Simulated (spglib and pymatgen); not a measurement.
Space group Fm-3m (No. 225); a = 5.4010 Å, b = 5.4010 Å, c = 5.4010 Å, α = 90.00°, β = 90.00°, γ = 90.00°

| atom | site | symmetry | x | y | z |
|---|---|---|---|---|---|
| Cd | 4a | m-3m | 0.0000 | 0.0000 | 0.0000 |
| F | 8c | -43m | 0.2500 | 0.2500 | 0.2500 |

Task: Describe the stacking of atomic layers parallel to (211) and the surface mesh of an ideal cut.

Result: Surface mesh 3.819 Å × 9.355 Å, angle 90.0°, area 35.73 Å². The stacking repeats (up to a lateral shift) every 1.102 Å. Layers (atoms within 0.1 Å grouped), per mesh:

| layer | height (Å) | atoms | formal charge | gap to next (Å) |
|---|---|---|---|---|
| 1 | 0.00 | F2 Cd | 0 | 1.10 |

With formal charges Cd +2, F -1: every layer is neutral, Tasker type I (non-polar).

Coordinates from mp-241 of the Materials Project (computed, not measured). Analysis: spglib and pymatgen, 0.01 Å.
